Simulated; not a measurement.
Input and command of a plane-wave DFT calculation:

```yaml
crystal:
  lattice:
    - [0.0, 2.4267396455, 2.4267396455]
    - [2.4267396455, 0.0, 2.4267396455]
    - [4.853479291, 4.853479291, 0.0]
  atoms:
    - { symbol: Cu, position: [1.0, 0.0, 0.0], spin: 1.0 }
    - { symbol: O, position: [0.25, 0.25, 0.125] }
    - { symbol: O, position: [0.75, 0.75, 0.375] }
    - { symbol: Cu, position: [1.0, 0.0, 0.5], spin: -1.0 }
    - { symbol: O, position: [0.25, 0.25, 0.625] }
    - { symbol: O, position: [0.75, 0.75, 0.875] }
basis:
  ecutwfc: 500
kpoints:
  mp_grid: { grid: [14, 14, 7] }
hamiltonian:
  xc: r2scan
  hubbard: { sites: [{ species: Cu, l: d, u_eff: 4.0 }] }
scf:
  occupations: { method: gaussian, width: 0.1 }
output:
  forces: true
  stress: true
  eigenvalues: true
  populations: true
magnetization:
  spin_polarized: true
relax:
  adjacent_minimum: "off"
  f_tol: 0.01
  max_steps: 60
  cell: { stress_tol: 0.05 }
```

```bash
dft run input.yaml --threads 1 --pin off --max-ram 2560MiB --backend cpu --events-out ev --progress --plain --runs-dir out
```

Processor: Intel(R) Xeon(R) Platinum 8559C (Emerald Rapids), 1 thread, on a host shared with other jobs.

**Question.** Estimate time, memory and problem size.

**Answer.** About 5.7 min on 1 thread of Intel(R) Xeon(R) Platinum 8559C (Emerald Rapids), on a shared host, peak memory 1.2 GiB. It solves 39 bands at 144 k points (the mesh reduced by symmetry) with about 1457 plane waves (on the last cell), in 125 SCF iterations over 11 ionic steps.
